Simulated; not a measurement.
A starting guess for Sn₂Au:

```yaml
crystal:
  lattice:
    - [0.00000, 4.17954, 4.17954]
    - [4.17954, 0.00000, 4.17954]
    - [4.17954, 4.17954, 0.00000]
  atoms:
    - { symbol: Sn, position: [0.62500, 0.62500, 0.62500] }
    - { symbol: Sn, position: [0.12500, 0.62500, 0.62500] }
    - { symbol: Sn, position: [0.62500, 0.12500, 0.62500] }
    - { symbol: Sn, position: [0.62500, 0.62500, 0.12500] }
    - { symbol: Au, position: [0.25000, 0.25000, 0.25000] }
    - { symbol: Au, position: [0.00000, 0.00000, 0.00000] }
```

Task: What pressure does DFT-r²SCAN with PAW potentials find here?

Result: 4.4 GPa.

Task: Cell and atoms are relaxed under the start's symmetry. What changes?

Result: The volume grows by 7.1 % and the energy changes by -22 meV/atom; space group Fd-3m. Structure at the end of this first relaxation, on a coarse k-mesh:
```yaml
crystal:
  lattice:
    - [0.00000, 4.27577, 4.27577]
    - [4.27577, 0.00000, 4.27577]
    - [4.27577, 4.27577, 0.00000]
  atoms:
    - { symbol: Sn, position: [0.62500, 0.62500, 0.62500] }
    - { symbol: Sn, position: [0.12500, 0.62500, 0.62500] }
    - { symbol: Sn, position: [0.62500, 0.12500, 0.62500] }
    - { symbol: Sn, position: [0.62500, 0.62500, 0.12500] }
    - { symbol: Au, position: [0.25000, 0.25000, 0.25000] }
    - { symbol: Au, position: [0.00000, 0.00000, 0.00000] }
```

A made-up cell: these elements were put on the sites of a structure type; neither database checked (COD, Materials Project) lists it. COD files the formula under space group No. 61. Whether it is the stable phase at ambient conditions was not checked. The r²SCAN relaxation kept the symmetry of its start; its stability against distortions is not shown here. Scalar-relativistic: spin–orbit coupling is off unless named, which matters more the heavier the elements.

Potentials: the earlier of the program's two PAW sets. The files were generated under PBE; for other functionals the program regenerates the frozen cores, and for LDA and PBEsol the local potential too.
